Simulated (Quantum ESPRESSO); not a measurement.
Field gradients of LiBH₄ from the PAW reconstruction of the field gradient on a scalar-relativistic PBE ground state (a modified build of Quantum ESPRESSO, JTH datasets). The input of pw.x:

```
&CONTROL
  calculation = 'scf'
  prefix = 'x'
  pseudo_dir = './pseudo'
  outdir = './out'
  tprnfor = .true.
/
&SYSTEM
  ibrav = 0
  nat = 12
  ntyp = 3
  ecutwfc = 60
  ecutrho = 240
  occupations = 'fixed'
  nbnd = 14
/
&ELECTRONS
  conv_thr = 1e-11
/
ATOMIC_SPECIES
Li 6.940 Li.GGA_PBE-JTH.UPF
B 10.810 B.GGA_PBE-JTH.UPF
H 1.008 H.GGA_PBE-JTH.UPF
CELL_PARAMETERS angstrom
    4.179999918672     0.000000000000     0.000000000000
   -2.089999959336     3.619986117387     0.000000000000
    0.000000000000     0.000000000000     6.709920000000
ATOMIC_POSITIONS crystal
Li     0.333333000000     0.666667000000     0.005880000000
Li     0.666666333333     0.333333666667     0.505880000000
B      0.333333000000     0.666667000000     0.557790000000
B      0.666666333333     0.333333666667     0.057790000000
H      0.333333000000     0.666667000000     0.376310000000
H      0.666666333333     0.333333666667     0.876310000000
H      0.174674166667     0.349349333333     0.618330000000
H      0.825325166667     0.174674833333     0.118330000000
H      0.650650666667     0.825325833333     0.618330000000
H      0.825325166667     0.650651333333     0.118330000000
H      0.174674166667     0.825325833333     0.618330000000
H      0.349348666667     0.174674833333     0.118330000000
K_POINTS automatic
6 6 4 0 0 0
```
Geometry: a computed entry of the Materials Project; it was not checked against measured cells. It is LiBH4 in P6₃mc; whether this form has been observed was not checked. Stability against distortions was not tested. Forces on the atoms reach 0.11 eV/Å at this level.

Vzz is the sum of three terms, each taken along its main axis: the smooth valence density, the ions (nucleus and frozen core) with the augmentation charges of all other spheres, and the all-electron minus smooth density in the atom's own sphere. The split hangs on the datasets.  Cores are frozen. Against all-electron runs on small test molecules, this scheme's |Vzz| missed by −3 to +1 % on H.

| site | smooth valence density | ions and other spheres | own sphere | Vzz (a.u.) |
|---|---|---|---|---|
| H1 (atoms 5, 6) | -0.353 | 0.546 | ? | ? |
| H2 (atoms 7, 8, 9, 10, 11, 12) | -0.316 | 0.496 | ? | ? |

Q: Fill in the missing entries.

A: 
- H1 (atoms 5, 6), own sphere: -0.001
- H1 (atoms 5, 6), Vzz (a.u.): 0.192
- H2 (atoms 7, 8, 9, 10, 11, 12), own sphere: -0.001
- H2 (atoms 7, 8, 9, 10, 11, 12), Vzz (a.u.): 0.179
